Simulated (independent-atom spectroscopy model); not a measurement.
# Ion backscattering of La₅SmS₈

Material: La₅SmS₈, density 5.553 g/cm³ (from a DFT-relaxed cell). Calculated for a thin film: kinematic factor at the mean atomic weight, Rutherford cross section in the laboratory frame with L'Ecuyer screening, area = atoms × cross section. Energy loss, isotope splitting and nuclear resonances are left out, resolution is ideal, and atoms about as light as the ion give no peak.

Input settings:

```yaml
task: "rbs"
elements: ["La", "Sm", "S"]
counts: [5, 1, 8]
density: 5.553   # g/cm^3
ion: "H"
ion_energy: 0.2   # MeV
scattering_angle: 165   # deg
```

Conditions: 0.2 MeV ¹H ions, scattering angle 165°.

```
energy (keV)  assignment  relative intensity  kinematic factor  cross section (b/sr)
       176.8           S                13.2            0.8838                  8.48
       194.4          La               100.0            0.9719                   103
       194.8          Sm                23.5            0.9740                   121
```
